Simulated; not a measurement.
## Two-dimensional CoH2Si2, first-principles data

CoH$_{2}$Si$_{2}$:
```xyz
5
Lattice="3.9678 0.0000 0.0000 -1.9839 3.4362 0.0000 0.0000 0.0000 34.0000" Properties=species:S:1:pos:R:3 pbc="T T F"
H      0.0000     2.2908    15.0167
Si     0.0000     2.2908    16.5296
Co     0.0000     0.0000    17.0000
Si     1.9839     1.1454    17.4704
H      1.9839     1.1454    18.9833
```
The run is spin-polarised; directions of the spins, atom by atom: 0 0 ↓ 0 0.
The layer is periodic in x and y and isolated along z.

Method: plane-wave PAW PBE. Lattice and atoms are relaxed at this level; other levels are named.

Structure:

```json
{
 "In-plane lattice": "a = 3.968 Å",
 "distance_between_the_outermost_nuclei": "3.97 Å"
}
```

Electronic structure:

```json
{
  "electronic_character": "metallic",
  "work_function": "4.46 eV"
}
```

Magnetism:

```json
{
 "magnetic_order": "ferromagnetic",
 "net_moment": "0.13 μB per atom"
}
```

Space group P-3m1 (H-capped MSi2 (111) trilayer-type). The layer was typed in or built on a layer type; whether it exists free-standing was not checked. Symmetry was held in the PBE relaxation; its stability against distortions is not shown here. Spin order of the final state: ferromagnetic, chosen from 3 collinear starts compared on coarse meshes (ties went to the first, and starts can fall back to one state), not a proven ground state.

Potentials: the later of the program's two PAW sets.
